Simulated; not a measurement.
WSe2 in space group P6_3/mmc (No. 194; W on 2d, Se on 4f) at seven volumes, the unnamed program at the r²SCAN+D4 level (PAW), shape and atoms relaxed at each. One row is withheld.

```tsv
V (Å³/atom)	P (GPa)
18.950	?
19.575	3.20
20.199	1.31
20.824	0.00
21.449	-0.84
22.073	-1.31
22.698	-1.53
```

Question: Fit the shown pressures and predict the withheld one.

Answer: P = (3/2)B₀(x^(7/2) − x^(5/2))[1 + (3/4)(B′ − 4)(x − 1)] with x = (V₀/V)^(2/3). Least squares on the six rows gives V₀ = 20.827 Å³/atom, B₀ = 35.0 GPa, B′ = 13.54. At V = 18.950, x = 1.0650 and P = 5.85 GPa. The run itself gave 5.78 GPa.

The cell was relaxed with r²SCAN+D4 under the symmetry of its start; of distortions, only those at the zone centre were tested. The run is not spin-polarised. Scalar-relativistic: spin–orbit coupling is off unless named, which matters more the heavier the elements.

Potentials: the later of the program's two PAW sets.
